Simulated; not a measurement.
TaN in space group P-6m2 (No. 187; Ta on 1b, N on 1e) at seven volumes, plane-wave PAW PBEsol, shape and atoms relaxed at each. One row is withheld.

```tsv
V (Å³/atom)	P (GPa)
9.671	41.80
9.990	25.59
10.309	?
10.628	0.00
10.947	-10.04
11.266	-18.59
11.584	-25.86
```

Fit the shown pressures and predict the withheld one.

P = (3/2)B₀(x^(7/2) − x^(5/2))[1 + (3/4)(B′ − 4)(x − 1)] with x = (V₀/V)^(2/3). Least squares on the six rows gives V₀ = 10.628 Å³/atom, B₀ = 361 GPa, B′ = 4.31. At V = 10.309, x = 1.0205 and P = 11.75 GPa. The run itself gave 11.77 GPa.

The workflow started from a Materials Project entry (that database holds measured and hypothetical structures alike); the Crystallography Open Database files this formula in space group No. 187, but the cells were not matched. This is the WC-type structure, not the phase usual at ambient conditions (hexagonal ε-TaN, of the CoSn type). The PBEsol relaxation kept the symmetry of its start; of distortions, only those at the zone centre were tested. The run is not spin-polarised. Spin–orbit coupling is left out wherever it is not named.

Potentials: the later of the program's two PAW sets.
